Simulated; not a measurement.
With HSE06 in a plane-wave PAW code, CdTe in the hexagonal phase (P6_422; Cd on 3c, Te on 3d) relaxes to a = 4.570 Å, c = 10.421 Å.

It is gapped at this level: 0.86 eV (indirect). The valence maximum lies at A and the conduction minimum at Γ. Gap from HSE06 with spin–orbit coupling: 0.76 eV (at the special points and the edges found without it).

Bader charges are Cd +0.65, Te -0.65 e.

The first step of the workflow began from a Materials Project structure, measured or hypothetical; the Crystallography Open Database copy checked does not list it. It is not the phase usual at ambient conditions (space group No. 216). The cell was relaxed with HSE06 under the symmetry of its start; whether a distortion lowers the energy is not shown. The hybrid was solved on a coarse mesh, the path and, where they were found, the r²SCAN edge points; its band edges are the extreme levels among these. Point labels and valley counts follow the cell and symmetry of the run, lower than the named group. Scalar-relativistic: spin–orbit coupling is off unless named, which matters more the heavier the elements.

Potentials: the earlier of the program's two PAW sets. The files were generated under PBE; for other functionals the program regenerates the frozen cores, and for LDA and PBEsol the local potential too.
